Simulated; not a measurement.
Here is the system:

Ni$_{2}$Si (Co2Si type, space group Pnma)

```xyz
12
Lattice="5.0199 0.0000 0.0000 0.0000 3.7313 0.0000 0.0000 0.0000 7.0766" Properties=species:S:1:pos:R:3 pbc="T T T"
Ni     2.7142     0.9328     5.6328
Ni     0.2043     0.9328     4.9821
Ni     2.3056     2.7985     1.4438
Ni     4.8155     2.7985     2.0945
Ni     0.8511     0.9328     0.4267
Ni     3.3610     0.9328     3.1116
Ni     4.1687     2.7985     6.6499
Ni     1.6588     2.7985     3.9651
Si     3.5789     0.9328     0.8111
Si     1.0690     0.9328     2.7272
Si     1.4409     2.7985     6.2655
Si     3.9509     2.7985     4.3495
```

Equation-of-state scan: isotropic scaling of the cell above, V₀ being its volume. The atoms relax within the cell's symmetry.

The numbers are results of PBE (plane waves to 420 eV, PAW, scalar-relativistic), not measurements. k mesh 8×10×6 (Γ-centred), Fermi-Dirac smearing 0.05 eV. Energies are smeared free energies. Stress and pressure are positive under compression. With the shape held, the modulus is that of even scaling; a crystal free to change shape is softer. Ni2Si is run without spin polarisation. Ni2Si was relaxed with its symmetry unable to fall. Relaxed Ni2Si has the space group of a phase filed in the COD or a table of measured cells, and wasn't matched to it further. ΔE is measured from the relaxed starting cell.

The scan covers V/V₀ from 0.940 to 1.060 in 11 points.

Task: What bulk modulus at fixed cell shape B₀ follows from a third-order Birch-Murnaghan fit?

Result: 196 GPa.

Task: What is the fitted pressure derivative B₀′?

Result: 4.7.

(A scan under strain: stresses follow from slopes of the energy per volume, elastic moduli from its curvatures.)
